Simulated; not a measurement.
The relaxed structure here is a generated cell of Cd: the first start was made by placing the elements on the sites of a structure type, and the end was not matched to a known phase here, so it may be hypothetical. Known forms of Cd include space group No. 194.

The end point of a relaxation of Cd. Space group Im-3m (No. 229), bcc (W type). These are r2SCAN (plane waves to 500 eV, PAW, scalar-relativistic) values and carry that method's errors.

```cif
data_Cd
_chemical_formula_sum 'Cd1'
_space_group_name_H-M_alt 'P 1'
_space_group_IT_number 1
_cell_length_a 3.06130
_cell_length_b 3.06130
_cell_length_c 3.06130
_cell_angle_alpha 109.471
_cell_angle_beta 109.471
_cell_angle_gamma 109.471
loop_
_space_group_symop_operation_xyz
  'x, y, z'
loop_
_atom_site_label
_atom_site_type_symbol
_atom_site_fract_x
_atom_site_fract_y
_atom_site_fract_z
_atom_site_occupancy
Cd1 Cd 0.00000 0.00000 0.00000 1
```

| Quantity | Value |
|---|---|
| Volume per atom | 22.08 Å³ |
| Band gap | no gap (metallic) |
| Density of states at the Fermi level | about 0.37 states/eV/atom (0.05 eV Fermi–Dirac broadening, 18×18×18 k-mesh) |
| Shortest distances | Cd–Cd 3.06 Å |
| k-mesh | 18×18×18 |

No spin polarisation in the result.

The run could not lower the symmetry of its start; a shaken copy of this end point relaxes with r2SCAN to P6₃/mmc (No. 194), 0.09 eV/atom lower.
